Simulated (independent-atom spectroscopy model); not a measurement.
## Photoelectron survey of Dy₂Co₃Si₅

Material: Dy₂Co₃Si₅, density 7.33 g/cm³ (from a DFT-relaxed cell). Simulated without chemical shifts from Dirac-Slater cross sections, dipole angular factors and TPP-2M paths; analyser transmission is flat. The TPP-2M gap parameter is set to 0, which shortens the paths if the solid is an insulator. Listed are full shells bound by more than 14 eV, with kinetic energy above 150 eV and area above 1 % of the strongest (a doublet is listed only if both partners pass the cuts on binding and kinetic energy, and then whole if its stronger partner passes 1 %); Auger lines and the 2s levels of N, O and F are left out, and shallow levels are bands in real solids.

Conditions: photon energy 1486.7 eV, 90° between source and analyser.

Peaks as binding energy (eV) (assignment, relative intensity): 26.3 (Dy 5p, 7.6), 49.9 (Dy 5s, 2.7), 58.9 (Co 3p3/2, 16.6), 59.9 (Co 3p1/2, 8.6), 99.2 (Si 2p3/2, 10.5), 99.8 (Si 2p1/2, 5.4), 101.0 (Co 3s, 11.5), 149.7 (Si 2s, 21.8), 153.6 (Dy 4d, 91.9), 293.2 (Dy 4p3/2, 32.5), 333.5 (Dy 4p1/2, 14.5), 414.2 (Dy 4s, 12.3), 778.1 (Co 2p3/2, 95.0), 793.2 (Co 2p1/2, 48.3), 925.1 (Co 2s, 35.5), 1292.0 (Dy 3d5/2, 100.0), 1333.0 (Dy 3d3/2, 61.1).
